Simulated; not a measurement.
Input:

Input:
```yaml
crystal:
  lattice:
    - [2.7678733568, 1.5979507645, 0.0]
    - [-2.7678733568, 1.5979507645, 0.0]
    - [-1.8490816094, 0.0, 5.220829938]
  atoms:
    - { symbol: Ce, position: [0.2502224731, 0.7497775269, 0.2500078945] }
    - { symbol: Ce, position: [0.7497775269, 0.2502224731, 0.7499921055] }
kpoints:
  mp_grid: { grid: [15, 15, 8] }
basis: { xc_grid: 2 }
hamiltonian:
  xc: lda
  pseudopotentials: { kind: paw }
scf:
  occupations: { method: gaussian, width: 0.1 }
relax:
  f_tol: 0.01
  max_steps: 60
  cell: { stress_tol: 0.008 }
output: { eigenvalues: true }
```

Output (shortened):

```
Pseudopotential: Ce, paw, valence charge 12
Functional definition: SPW92
Crystal: 2 atoms, lattice volume = 46.183 Å³
Basis set: ecut = 420 eV, 923 PW (Γ), exchange–correlation on 48×48×80 points (8 copies of the dense FFT grid, shifted against one another)
Bands: 31, of which v1, the nominal top of the filled ones, is band 12 counted from 1 (11 counted from 0)
Symmetry: 4 space group operations
Space group: C2/m (ITA 12), of the structure as read, at distance tolerance 3.6e-5 Å
k-points: 488 of 1800
SCF 1 converged in 6 iterations: F = -12795.320752 eV  dr2 = 5.93e-8
relax step   1: F+E_penalty+E_count = -12795.32075178 eV  Δ(F+E_penalty+E_count) = +0.000e0 eV  max|allowed force component| = 1.049e-3 eV/Å  Δτ_max = 0.0000 Å  P = -0.100 GPa  Ω = 46.183 Å³  (6 SCF iters, dr2 threshold 1.00e-7 eV, accepted)
Crystal: 2 atoms, lattice volume = 46.078 Å³
SCF 2 converged in 6 iterations: F = -12795.320864 eV  dr2 = 1.83e-10
relax step   2: F+E_penalty+E_count = -12795.32086422 eV  Δ(F+E_penalty+E_count) = -1.124e-4 eV  max|allowed force component| = 5.597e-4 eV/Å  Δτ_max = 0.0005 Å  P = +0.031 GPa  Ω = 46.078 Å³  energy of the carried Pulay correction = +3.996e-5 eV  (6 SCF …
Crystal: 2 atoms, lattice volume = 46.096 Å³
SCF 3 converged in 6 iterations: F = -12795.320872 eV  dr2 = 6.97e-12
relax step   3: F+E_penalty+E_count = -12795.32087241 eV  Δ(F+E_penalty+E_count) = -8.185e-6 eV  max|allowed force component| = 4.447e-4 eV/Å  Δτ_max = 0.0002 Å  P = +0.007 GPa  Ω = 46.096 Å³  energy of the carried Pulay correction = +3.289e-5 eV  (6 SCF …
Crystal: 2 atoms, lattice volume = 46.102 Å³
SCF 4 converged in 6 iterations: F = -12795.320874 eV  dr2 = 4.59e-13
relax step   4: F+E_penalty+E_count = -12795.32087357 eV  Δ(F+E_penalty+E_count) = -1.161e-6 eV  max|allowed force component| = 6.987e-5 eV/Å  Δτ_max = 0.0004 Å  P =  0.000 GPa  Ω = 46.102 Å³  energy of the carried Pulay correction = +3.058e-5 eV  (6 SCF …
Crystal: 2 atoms, lattice volume = 46.102 Å³
SCF 5 converged in 9 iterations: F = -12795.320842 eV  dr2 = 3.50e-18
relax step   5: F+E_penalty+E_count = -12795.32084248 eV  Δ(F+E_penalty+E_count) = +3.109e-5 eV  max|allowed force component| = 7.010e-5 eV/Å  Δτ_max = 0.0000 Å  P =  0.000 GPa  Ω = 46.102 Å³  stress off target by 4.86e-3 GPa  SCF on the basis re-selected at …
SCF converged after 9 iterations
Stability not checked: this state was not tested for a lower state beside it, because too few of the mixer's solves of this state at the end of the SCF gave a …
Free energy (F): -12795.320842 eV
Harris-Foulkes:  -12795.320842 eV  (|F-HF|=9.09e-12)
Internal energy: -12795.300873 eV  (E = F + TS)
E sigma→0 (E₀):  -12795.310858 eV
Entropy (-TS):   -0.019970 eV (-9.985 meV/atom)
Fermi energy:    18.810044 eV
--- Per-component energies (eV) ---
  E_band       = 98.715800
  E_kinetic    = 754.428399
  E_local      = -497.628740  (includes V_loc(G=0)·N_el)
  E_nonlocal   = -70.595915
  E_hartree    = 176.363559
  E_xc         = -447.761846
  E_vxc        = -500.845591  (∫ρ·V_xc dr)
  E_paw        = -10606.603203  (= ΣΔE_a)
  E_vpaw       = 60.630530  (= ΣTr[D̂ρ^β])
  E_aug_tail   = 0.000000  (compensation charges beyond the density's cutoff)
  E_ewald      = -2104.373828
  E_core_change = 0.870700  (= ΣΔE_core)
  E_smearing   = -0.019970  (= −TS)
  E_closure    = 0.000000  (closes the sum)
  Σ components = -12795.320842   (vs F -12795.320842, Δ=0.00e0)
--- Forces (eV/Å), atoms counted from 1 ---
  atom   1  Ce    -0.00007010     0.00000000     0.00001448
  atom   2  Ce     0.00007010     0.00000000    -0.00001448
  max |Σ_I F_I| component: 0.00e0 eV/Å
--- Stress (GPa, compression-positive) ---
        0.000811       0.000000       0.004283
        0.000000      -0.001259       0.000000
        0.004283       0.000000       0.000321
  P = ⅓ Tr σ =  0.0000 GPa ( 0.000 kbar)
--- Band table (eV; the first three rows and the last of 488) ---
  k-point 0: bands = ["-16.2172", "-15.3699", "-0.6223", "2.8712", "2.8820", "3.3895", "3.3937", "3.3982", "16.3392", "16.4871", "18.4313", "18.5312", "19.2011", "19.2021", "19.2100", "19.2819", "19.2823", "19.7295", "19.9628", "19.9655", "20.0568", …
  k-point 1: bands = ["-16.1882", "-15.4061", "-0.4930", "2.8898", "2.9001", "3.2037", "3.3694", "3.3723", "16.5296", "16.5572", "18.3577", "18.5590", "19.1840", "19.2088", "19.2125", "19.2872", "19.2876", "19.7133", "19.7750", "19.7823", "19.9499", …
  k-point 2: bands = ["-16.1047", "-15.5072", "-0.1188", "2.6803", "2.9433", "2.9521", "3.3110", "3.3123", "16.6549", "17.0599", "18.2535", "18.6368", "19.1231", "19.2290", "19.2323", "19.3023", "19.3029", "19.6064", "19.6126", "19.6530", "19.7306", …
  k-point 487: bands = ["-15.3877", "-15.0876", "-0.4829", "-0.2290", "1.7192", "1.9703", "2.7995", "2.8324", "15.5377", "16.3225", "16.7081", "18.4223", "19.2630", "19.2953", "19.3240", "19.5000", "19.5141", "19.6375", "19.6980", "19.7609", "19.8308", …
--- Relaxed structure (4 steps of the walk, 4 accepted, 1 SCFs on fresh bases) ---
  F+E_penalty+E_count = -12795.32084248 eV   max|allowed force component| = 7.010e-5 eV/Å   (the final SCF, on the basis selected at the relaxed cell)
  cell:  # Å, volume = 46.1023 Å³
    - [2.766345716517129, 1.5982977767784312, 0.0045558797417820495]
    - [-2.766345716517129, 1.5982977767784312, -0.004555879741782051]
    - [-1.8394676562047485, -2.3024659216549197e-18, 5.210460553333202]
  atoms:
    - { symbol: Ce, position: [0.2500145759098764, 0.7499854240901236, 0.2499996098415317] }
    - { symbol: Ce, position: [0.7499854240901236, 0.25001457590987636, 0.7500003901584684] }
```

Cost: around 2.1 core-minutes (rough) on shared cores.

Space group I4/mmm (nearly fcc (Cu type)). The cell lies within 0.08 Å of space group Fm-3m (fcc (Cu type)), so the lower symmetry may be a remainder of the relaxation. Symmetry was held in the LDA relaxation. The run is not spin-polarised. The 4f shell is in the valence. No Hubbard U is applied. Point labels and valley counts follow the cell and symmetry of the run, lower than the named group. Spin–orbit coupling is left out wherever it is not named.

Potentials: the later of the program's two PAW sets.

The program is a plane-wave DFT code.
